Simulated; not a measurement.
Mg2Si:
```
Mg2Si
1.0
    0.00000     3.16982     3.16982
    3.16982     0.00000     3.16982
    3.16982     3.16982     0.00000
Mg Si
2 1
Cartesian
  1.58491   1.58491   1.58491
  4.75473   4.75473   4.75473
  0.00000   0.00000   0.00000
```

Relaxed with r²SCAN. Special points in fractions of this cell's reciprocal vectors: Γ (0.000, 0.000, 0.000); X (0.500, 0.000, 0.500); U (0.625, 0.250, 0.625); K (0.375, 0.375, 0.750); L (0.500, 0.500, 0.500); W (0.500, 0.250, 0.750).

**Question.** List the band energies nearest the valence-band maximum at these points for r²SCAN (plane waves, PAW).

**Answer.** In eV from the valence-band maximum; about four levels below and three above (degenerate sets whole), none deeper than 8.9 eV; points with the same levels are listed once.

| k | below | above |
|---|---|---|
| Γ | 0.00 0.00 0.00 | 2.50 2.85 2.85 2.85 |
| X | -7.45 -4.55 -2.04 -2.04 | 0.45 0.78 8.69 8.69 |
| U | -7.48 -4.11 -3.53 -1.70 | 1.01 3.36 6.33 |
| L | -8.04 -4.90 -0.74 -0.74 | 1.76 2.83 2.83 |
| W | -7.40 -3.68 -3.68 -2.74 | 2.97 4.00 4.00 |

Space group Fm-3m (fluorite or antifluorite type). The cell was relaxed with r²SCAN under the symmetry of its start.

Potentials: the earlier of the program's two PAW sets.
